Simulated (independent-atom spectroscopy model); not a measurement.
**Ion backscattering of ErB₂**

Material: ErB₂, density 9.013 g/cm³ (from a cell in the Crystallography Open Database). Simulated ion backscattering from a thin film (Rutherford cross sections with L'Ecuyer screening, mean atomic weights, no energy loss or resonances); ideal resolution, and atoms about as light as the ion give no peak.

Conditions: 2 MeV ⁴He ions, scattering angle 120°.

```csv
energy (keV),assignment,relative intensity,kinematic factor,cross section (b/sr)
619,B,0.93,0.3093,0.0486
1861,Er,100.0,0.9307,10.5
```
